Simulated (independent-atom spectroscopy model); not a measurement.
# Electron backscattering and penetration of La₃BCCl₃

Material: La₃BCCl₃, density 5.116 g/cm³ (from a cell in the Crystallography Open Database). Monte Carlo simulation with 6000 electron tracks, free-atom Dirac elastic cross sections and the Joy-Luo stopping power; no straggling, secondaries or channelling.

Input settings:

```yaml
task: "sem"
elements: ["La", "B", "C", "Cl"]
counts: [3, 1, 1, 3]
density: 5.116   # g/cm^3
beam_energy: [2, 3, 50]   # keV
tilt: 45   # deg
```

Beam tilt 45° from the normal.

```tsv
beam (keV)	backscatter coefficient	mean exit energy / beam energy	depth holding 99 % of tracks (nm)	median deposition depth (nm)	radius holding 90 % of exits (nm)
2	0.43	0.72	52	13	29
3	0.43	0.72	92	24	53
50	0.48	0.78	7900	2200	4600
```

Run: 1.9 s of CPU time on 1 thread of Intel(R) Xeon(R) Processor @ 2.60GHz (shared host), peak memory 0.87 GiB.
